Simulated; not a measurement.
## Two-dimensional FSi2, first-principles data

FSi2:
```
CELL_PARAMETERS angstrom
      3.86731     0.00000     0.00000
     -1.93365     3.34919     0.00000
      0.00000     0.00000    40.00000
ATOMIC_POSITIONS crystal
  Si 0.66667 0.33333 0.45196
  Si 0.00000 0.00000 0.47066
  Si 0.00000 0.00000 0.52934
  Si 0.33333 0.66667 0.54804
  F  0.66667 0.33333 0.41188
  F  0.33333 0.66667 0.58812
```
The layer is periodic in x and y and isolated along z.

Method: r²SCAN+D4 in a plane-wave PAW code. Lattice and atoms are relaxed at this level; other levels are named.

Structure:

| Property | Result |
|---|---|
| In-plane lattice | a = 3.867 Å |
| Distance between the outermost nuclei | 7.05 Å |

Electronic structure:

| Quantity | Result |
|---|---|
| Band gap | 1.30 eV (indirect) |
| Valence-band maximum | at Γ |
| Conduction-band minimum | at M |
| Ionisation potential (Kohn–Sham) | 6.61 eV |
| Electron affinity (Kohn–Sham) | 5.30 eV |
| Hole effective mass, in the valley at Γ | band 1: 0.83 mₑ; band 2: 0.13 mₑ |
| HSE06 gap on the r²SCAN+D4 cell | 1.75 eV |
| HSE06 ionisation potential | 7.00 eV |

Charges:

| Quantity | Result |
|---|---|
| Bader charges | Si -0.01 to +0.88, F -0.87 e |

Space group P-3m1 (diamond (111) sheet of 2 bilayers). The layer was typed in or built on a layer type; whether it exists free-standing was not checked. The cell was relaxed with r²SCAN+D4 under the symmetry of its start; whether a distortion lowers the energy is not shown.

Potentials: the later of the program's two PAW sets.
